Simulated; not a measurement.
SiOs:
```
CELL_PARAMETERS angstrom
      2.93544     0.00000     0.00000
      0.00000     2.93544     0.00000
      0.00000     0.00000     2.93544
ATOMIC_POSITIONS crystal
  Si 0.50000 0.50000 0.50000
  Os 0.00000 0.00000 0.00000
```

Relaxed with r²SCAN.

Task: Decompose the optical modes at the zone centre into irreducible representations, and say which are infrared and Raman allowed.

Result: Point group m-3m: Γ_opt = T1u. Infrared: T1u. Raman: none.

Task: Assign frequencies (DFPT, r²SCAN (plane waves, PAW)).

Result: T1u 242 cm⁻¹.

Space group Pm-3m (CsCl type). The first step of the workflow began from a Materials Project structure, measured or hypothetical; the Crystallography Open Database copy checked does not list it. COD files the formula under space group No. 198. Whether it is the stable phase at ambient conditions was not checked. The r²SCAN relaxation kept the symmetry of its start; whether a distortion lowers the energy is not shown. No spin polarisation was allowed. As this level gives no gap, phonon frequencies hold no LO–TO term and depend on the k-mesh and smearing (Fermi–Dirac, 0.1 eV here). Spin–orbit coupling is left out wherever it is not named.

Potentials: the later of the program's two PAW sets.
